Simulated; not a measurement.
CdF₂ (fluorite, Fm-3m) at seven volumes, the unnamed program at the HSE06 level (PAW), scaled uniformly. One row is withheld.

```tsv
V (Å³/atom)	P (GPa)
12.058	12.22
12.456	7.42
12.853	3.39
13.251	0.00
13.649	-2.85
14.046	?
14.444	-7.26
```

Q: Fit the shown pressures and predict the withheld one.

A: P = (3/2)B₀(x^(7/2) − x^(5/2))[1 + (3/4)(B′ − 4)(x − 1)] with x = (V₀/V)^(2/3). Least squares on the six rows gives V₀ = 13.251 Å³/atom, B₀ = 103 GPa, B′ = 4.77. At V = 14.046, x = 0.9619 and P = -5.22 GPa. The run itself gave -5.25 GPa.

Symmetry was held in the HSE06 relaxation.

Potentials: the later of the program's two PAW sets.
